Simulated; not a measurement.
A starting guess for Ag:

```yaml
crystal:
  lattice:
    - [0.00000, 3.71569, 3.71569]
    - [3.71569, 0.00000, 3.71569]
    - [3.71569, 3.71569, 0.00000]
  atoms:
    - { symbol: Ag, position: [0.75000, 0.75000, 0.75000] }
    - { symbol: Ag, position: [0.50000, 0.50000, 0.50000] }
    - { symbol: Ag, position: [0.12500, 0.62500, 0.12500] }
    - { symbol: Ag, position: [0.12500, 0.12500, 0.12500] }
    - { symbol: Ag, position: [0.62500, 0.12500, 0.12500] }
    - { symbol: Ag, position: [0.12500, 0.12500, 0.62500] }
```

### Question
What pressure does r²SCAN (plane waves, PAW) find here?

### Answer
9.2 GPa.

### Question
Cell and atoms are relaxed under the start's symmetry. What changes?

### Answer
The volume grows by 8.5 % and the energy changes by -38 meV/atom; space group Fd-3m. Structure at the end of this first relaxation, on a coarse k-mesh:
```yaml
crystal:
  lattice:
    - [0.00000, 3.81768, 3.81768]
    - [3.81768, 0.00000, 3.81768]
    - [3.81768, 3.81768, 0.00000]
  atoms:
    - { symbol: Ag, position: [0.75000, 0.75000, 0.75000] }
    - { symbol: Ag, position: [0.50000, 0.50000, 0.50000] }
    - { symbol: Ag, position: [0.12500, 0.62500, 0.12500] }
    - { symbol: Ag, position: [0.12500, 0.12500, 0.12500] }
    - { symbol: Ag, position: [0.62500, 0.12500, 0.12500] }
    - { symbol: Ag, position: [0.12500, 0.12500, 0.62500] }
```

The start of the workflow was typed in or built on a structure type; neither database checked (COD, Materials Project) lists it. It is not the phase usual at ambient conditions (space group No. 225). Symmetry was held in the r²SCAN relaxation; whether a distortion lowers the energy is not shown. No spin polarisation was allowed.

Potentials: the earlier of the program's two PAW sets. The files were generated under PBE; for other functionals the program regenerates the frozen cores, and for LDA and PBEsol the local potential too.
